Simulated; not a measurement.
Ge (diamond, Fd-3m) under volume change, r²SCAN (plane waves, PAW), scaled uniformly.

```csv
V (Å³/atom),E − E(relaxed) (meV/atom),P (GPa),gap on the k-mesh (eV)
20.772,49.6,8.45,0.67
21.457,20.7,5.14,0.65
22.141,4.9,2.35,0.54
22.826,0.0,0.00,0.36
23.511,4.3,-1.97,0.08
24.196,16.0,-3.51,0.00
24.880,34.1,-4.91,0.00
```

What does a third-order Birch–Murnaghan fit give for V₀, B₀ and B′?

V₀ = 22.83 Å³/atom, B₀ = 70.7 GPa, B′ = 5.0.

The r²SCAN relaxation kept the symmetry of its start. Scalar-relativistic: spin–orbit coupling is off unless named, which matters more the heavier the elements.

Potentials: the later of the program's two PAW sets.
